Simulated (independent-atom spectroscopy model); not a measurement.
X-ray reflectivity of PbS / TiSi₂ / GaAs

Calculated: specular X-ray reflectivity by Parratt recursion with Névot-Croce roughness and Henke factors; no beam divergence or background; θ is the grazing angle of incidence, not 2θ. Photon energy 8047.8 eV; layers from the top.

```tsv
layer	density (g/cm³)	thickness (nm)	roughness of its top (nm)
PbS	7.5	3.24	0.42
TiSi₂	3.44	44.5	0.54
GaAs	5.32	substrate	0.19
```

(θ (°), log₁₀ R): (0.070, -0.02), (0.090, -0.02), (0.110, -0.03), (0.130, -0.04), (0.150, -0.04), (0.170, -0.05), (0.190, -0.06), (0.210, -0.08), (0.230, -0.10), (0.250, -0.13), (0.270, -0.33), (0.290, -0.36), (0.310, -0.62), (0.330, -0.69), (0.350, -1.15), (0.370, -0.91), (0.390, -1.00), (0.410, -1.32), (0.430, -1.26), (0.450, -1.19), (0.470, -1.36), (0.490, -1.57), (0.510, -1.49), (0.530, -1.45), (0.550, -1.61), (0.570, -1.80), (0.590, -1.74), (0.610, -1.68), (0.630, -1.80), (0.650, -2.00), (0.670, -2.00), (0.690, -1.92), (0.710, -1.99), (0.730, -2.18), (0.750, -2.27), (0.770, -2.18), (0.790, -2.18), (0.810, -2.34), (0.830, -2.52), (0.850, -2.48), (0.870, -2.41), (0.890, -2.51), (0.910, -2.73), (0.930, -2.80), (0.950, -2.69), (0.970, -2.70), (0.990, -2.89), (1.010, -3.10), (1.030, -3.03), (1.050, -2.95)

The reflectivity stays below one half from 0.27° on. Away from its ends the grid shows 9 minima deeper than 0.02 in log₁₀ R, and log₁₀ R is -2.9 at 1.05°.
